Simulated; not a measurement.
Li (fcc, Cu type)

```
Li
1.0
    0.00000     2.16108     2.16108
    2.16108     0.00000     2.16108
    2.16108     2.16108     0.00000
Li
1
Direct
  0.00000   0.00000   0.00000
```

The slice is a {111} plane (indices of the conventional cell) through the point (0.000, 0.000, 0.000) (fractional), spanned by u = [100] and v = [-1 2 0] in vectors of this cell: u (3.06 Å) and v (5.29 Å, at 90° to u). It covers one period; positions are fractions (u, v).

Calculation: PBE (plane waves to 420 eV, PAW, scalar-relativistic). k mesh 18×18×18. Inside the PAW spheres the values are not all-electron values, and peaks at nuclei hang on which shells count as valence. Li was relaxed with its symmetry unable to fall. This is one of several known forms of Li; the measured ambient cells at hand have space group No. 229.

### Question
What is the ELF at the midpoint of the shortest Li–Li line in this plane (3.06 Å)?

### Answer
0.55.

### Question
What is the valence density on the shortest Li–Li line in this plane (3.06 Å), at its midpoint?

### Answer
0.05 e/Å³.

### Question
Predict the map of the electron localisation function (ELF) on the slice.

### Answer
```
|xxxxxx::    ==##%%##==    ::xxxx|
|xxxx**    ..++%%@@%%++..    ##xx|
|==::      ::**@@@@@@**::      ::|
|        ..++%%@@@@@@%%++..      |
|      ::++##@@@@@@@@@@##++::..  |
|----==**##%%@@@@@@@@@@%%##**==--|
|####%%%%%%%%%%######%%%%%%%%%%##|
|@@@@@@%%##**==------==**##%%@@@@|
|@@@@@@##++::        ..::++##@@@@|
|@@@@%%++..              ..++%%@@|
|@@@@**::      ::==::      ::**@@|
|@@%%++..    **xxxxxx##    ..++%%|
|%%##==    ::xxxxxxxxxx::    ==##|
|%%##--    ==xxxxxxxxxx==    --##|
|%%##==    ::xxxxxxxxxx::    ==##|
|@@%%++..    ##xxxxxx**    ..++%%|
|@@@@**::      ::==::      ::**@@|
|@@@@%%++..              ..++%%@@|
|@@@@@@##++::..        ::++##@@@@|
|@@@@@@%%##**==------==**##%%@@@@|
|####%%%%%%%%%%######%%%%%%%%%%##|
|----==**##%%@@@@@@@@@@%%##**==--|
|    ..::++##@@@@@@@@@@##++::    |
|        ..++%%@@@@@@%%++..      |
|==::      ::**@@@@@@**::      ::|
|xxxx##    ..++%%@@%%++..    **xx|
|xxxxxx::    ==##%%##==    ::xxxx|
|xxxxxx==    --##%%##--    ==xxxx|
```
Scale: ten equal steps from 0.02 (start of ' ') to 0.63 (end of '@'), in the order ' .:-=+*#%@'. Values: electron localisation function (ELF). The map has 16 points along u (two characters each, u = 0 at the left) and 28 along v (v = 0 in the bottom row). Points within 0.5 Å of a nucleus are blanked (x), as the pseudised field means little there.
